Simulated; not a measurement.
Rb2TeBr6:
```
CELL_PARAMETERS angstrom
     -3.80839     3.80839     5.55170
      3.80839    -3.80839     5.55170
      3.80839     3.80839    -5.55170
ATOMIC_POSITIONS crystal
  Rb 0.75000 0.25000 0.50000
  Rb 0.25000 0.75000 0.50000
  Te 0.00000 0.00000 0.00000
  Br 0.28368 0.78358 0.06726
  Br 0.71632 0.21642 0.93274
  Br 0.78358 0.71632 0.49989
  Br 0.21642 0.28368 0.50011
  Br 0.24527 0.24527 0.00000
  Br 0.75473 0.75473 0.00000
```

Relaxed with r²SCAN.

Task: Give charges and volumes of the independent atoms from Bader basins, r²SCAN (plane waves, PAW).

Result: 

```tsv
atom	Bader charge (e)	Bader volume (Å³)
Rb1	+0.88	30.8
Te3	+1.42	19.4
Br4	-0.53	39.9
Br8	-0.54	40.6
```

Space group I4/m. The workflow started from a Materials Project entry (that database holds measured and hypothetical structures alike); the Crystallography Open Database copy checked does not list it. Whether it is the stable phase at ambient conditions was not checked. The r²SCAN relaxation kept the symmetry of its start; its stability against distortions is not shown here. Spin–orbit coupling is left out wherever it is not named.

Potentials: the later of the program's two PAW sets.
